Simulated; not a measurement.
Na₂Te (anti-fluorite, Fm-3m), PBE in a plane-wave PAW code. The conduction-band minimum lies at Γ, with 1 equivalent valley. Second derivatives d²E/dk² of the lowest band at one valley (eV·Å²), along Cartesian directions:

| direction | d²E/dk² |
|---|---|
| [100] | 35.50 |
| [010] | 35.50 |
| [001] | 35.50 |
| [110] | 35.49 |
| [101] | 35.49 |
| [011] | 35.49 |

Question: Find the principal effective masses, the density-of-states mass and the conductivity mass.

Answer: Off-diagonal terms follow from H_xy = H[110] − (H_xx + H_yy)/2, and m*/mₑ = 7.620 eV·Å² over each eigenvalue: 0.21, 0.21, 0.21. One valley's DOS mass (m₁m₂m₃)^(1/3) = 0.21, conductivity mass 3/(Σ 1/mᵢ) = 0.21 mₑ.

Question: What effective density of states Nc follows at 300 K for parabolic valleys?

Answer: Nc = 2.509e19 × 1 × (0.21)^(3/2) ≈ 2.4e18 cm⁻³.

The workflow started from an entry of the Crystallography Open Database (COD). Its standing as an ambient phase is unchecked. Symmetry was held in the PBE relaxation; whether a distortion lowers the energy is not shown. Spin–orbit coupling is left out wherever it is not named.

Potentials: the later of the program's two PAW sets.

Edges and masses are those of Kohn–Sham bands, whose gap is no quasiparticle gap.
